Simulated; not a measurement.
The start is a relaxed AlCu cell shaken by Gaussian noise of σ = 0.08 Å a coordinate. Cell shape, volume and atoms are optimised at zero target pressure with PBEsol (plane waves to 420 eV, PAW, scalar-relativistic). The first steps use a coarse 9×9×6 k-mesh.

Input geometry:
```
CELL_PARAMETERS angstrom
      5.97605    -2.03048     0.00000
      5.97605     2.03048     0.00000
     -3.90277     0.00000     5.60677
ATOMIC_POSITIONS crystal
  Cu 0.98385 0.00818 0.99087
  Cu 0.25887 0.25455 0.27457
  Cu 0.72779 0.74981 0.77530
  Cu 0.11643 0.11477 0.77834
  Cu 0.90962 0.85620 0.22559
  Al 0.47400 0.50441 0.48363
  Al 0.17947 0.14495 0.46977
  Al 0.82678 0.80470 0.50444
  Al 0.38856 0.35638 0.99674
  Al 0.63317 0.59654 0.99105
```

Question: What pressure does the first self-consistent step give?

Answer: +2.9 GPa (positive: the cell is compressed).

Question: What is the largest force in the starting geometry, and on which atom (counted from 1)?

Answer: 2.31 eV/Å, on Cu2 (atoms numbered as listed).

Question: Is the parent structure recovered?

Answer: The parent structure is recovered, C2/m (No. 12).

Question: How do the shortest distances between atoms change?

Answer: The closest pairs of elements (up to four, under 3.6 Å), start → end: Al–Cu 2.19 → 2.38 Å; Cu–Cu 2.48 → 2.54 Å; Al–Al 2.64 → 2.85 Å.

Question: Is the relaxed structure metallic? Give its gap.

Answer: No gap (metallic).

It ends as:

Space group C2/m (No. 12); a = 11.9509 Å, b = 4.0610 Å, c = 6.8311 Å, α = γ = 90.00°, β = 124.83°

```tsv
atom	site	symmetry	x	y	z
Cu	2c	2/m	0.5000	0.5000	0.5000
Cu	4i	m	0.2581	0.0000	0.7390
Cu	4i	m	0.1093	0.0000	0.2724
Al	2b	2/m	0.0000	0.5000	0.0000
Al	4i	m	0.3446	0.5000	0.0401
Al	4i	m	0.3775	0.0000	0.4942
```
(The calculation used a cell of 10 atoms; values per cell refer to that cell.)

Final values are on a 12×12×9 k-mesh of the relaxed cell. No spin polarisation in the result.
